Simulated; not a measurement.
YOF:
```
CELL_PARAMETERS angstrom
      3.85991     0.00000     0.00000
      0.00000     3.85991     0.00000
      0.00000     0.00000     5.50030
ATOMIC_POSITIONS crystal
  Y  0.50000 0.00000 0.70956
  Y  0.00000 0.50000 0.29044
  O  0.00000 0.00000 0.50000
  O  0.50000 0.50000 0.50000
  F  0.50000 0.50000 0.00000
  F  0.00000 0.00000 0.00000
```

Relaxed with PBE. Special points in fractions of this cell's reciprocal vectors: Γ (0.000, 0.000, 0.000); X (0.000, 0.500, 0.000); M (0.500, 0.500, 0.000); Z (0.000, 0.000, 0.500); R (0.000, 0.500, 0.500); A (0.500, 0.500, 0.500).

List the band energies nearest the valence-band maximum at these points for PBE (plane waves, PAW).

In eV from the valence-band maximum; about four levels below and three above (degenerate sets whole), none deeper than 8.9 eV; points with the same levels are listed once.

| k | below | above |
|---|---|---|
| Γ | -1.48 -0.95 -0.23 -0.23 | 5.05 5.71 5.73 |
| X | -1.64 -1.64 -0.68 -0.68 | 5.58 5.58 6.61 6.61 |
| M | -0.57 -0.57 -0.32 -0.32 | 5.20 5.20 6.60 6.60 |
| Z | -2.14 -2.14 -1.92 -0.13 -0.13 | 5.72 5.94 6.20 |
| R | -1.53 -1.53 -0.99 -0.99 | 6.32 6.32 6.50 6.50 |
| A | -0.75 -0.75 -0.35 -0.35 | 5.57 5.57 6.73 6.73 |

Space group P4/nmm. The workflow started from a Materials Project entry (that database holds measured and hypothetical structures alike); the Crystallography Open Database copy checked does not list it. COD files the formula under space group No. 166, so this cell is another polymorph or a model. Whether it is the stable phase at ambient conditions was not checked. Symmetry was held in the PBE relaxation; its stability against distortions is not shown here. No spin polarisation was allowed. Scalar-relativistic: spin–orbit coupling is off unless named, which matters more the heavier the elements.

Potentials: the later of the program's two PAW sets.
